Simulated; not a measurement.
Is this Li₃MgCl₃ stable against decomposition?

Theory: DFT PBE, scalar-relativistic, plane waves, PAW. Settings: cutoff 420 eV, Γ-centred meshes spaced at most about 0.3 Å⁻¹ (2π included), Gaussian smearing. No spin polarisation.

The zero of energy is the elements' standard structures at the same level (Cl₂ as a molecule); no fitted shifts are applied.

These are static total energies at zero pressure.

The competitors are the elements and 11 reference phases of this chemical system (from databases or known types, among them Li2Mg, Li3Mg, Li4Mg, Li5Mg, LiCl, LiMg, LiMg2, LiMg3), relaxed at the same level; other known phases may be missing.

The candidate was reached from: 5-connected net, two elements spread over the vertices, guests in its cages, changed on relaxing.

```
Li Mg Cl
1.0
     5.00492    0.00000    0.00000
     0.00000    5.00492    0.00000
     0.00000    0.00000    5.83067
Li Mg Cl
3 1 3
Direct
  0.50000 0.50000 0.55020
  0.50000 0.00000 0.16563
  0.00000 0.50000 0.16563
  0.00000 0.00000 0.82202
  0.50000 0.50000 0.12699
  0.00000 0.50000 0.58477
  0.50000 0.00000 0.58477
```

The lowest competing mixture at this composition:

```
phase       space group             source  share of atoms  ΔE_f (eV/atom)
   Mg                 -            element          0.1429         -0.0019
 LiCl  P6_3mc (No. 186)  Materials Project          0.8571          -1.878
```

The lowest database cell of Mg (-0.0019) lies slightly below the reference, hence the non-zero entry.

Q: What are the hull's energy here, the candidate's formation energy and its margin?

A: The hull lies at -1.610 eV/atom, the weighted sum of the last column. The candidate has -1.329 eV/atom, which is 0.28 eV/atom above it. The candidate matches no cell in the subsets of the Crystallography Open Database and the Materials Project at hand. A phase this far over the hull is unlikely to be made.
